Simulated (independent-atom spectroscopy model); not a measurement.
# RbAlCl₄: ion backscattering

Material: RbAlCl₄, density 2.301 g/cm³ (from a DFT-relaxed cell). Calculated for a thin film: kinematic factor at the mean atomic weight, Rutherford cross section in the laboratory frame with L'Ecuyer screening, area = atoms × cross section. Energy loss, isotope splitting and nuclear resonances are left out, resolution is ideal, and atoms about as light as the ion give no peak.

Input settings:

```yaml
task: "rbs"
elements: ["Rb", "Al", "Cl"]
counts: [1, 1, 4]
density: 2.301   # g/cm^3
ion: "He"
ion_energy: 1.0   # MeV
scattering_angle: 170   # deg
```

Conditions: 1 MeV ⁴He ions, scattering angle 170°.

| energy (keV) | assignment | relative intensity | kinematic factor | cross section (b/sr) |
| --- | --- | --- | --- | --- |
| 553 | Al | 12.0 | 0.5525 | 0.848 |
| 638 | Cl | 83.4 | 0.6375 | 1.48 |
| 830 | Rb | 100.0 | 0.8302 | 7.08 |
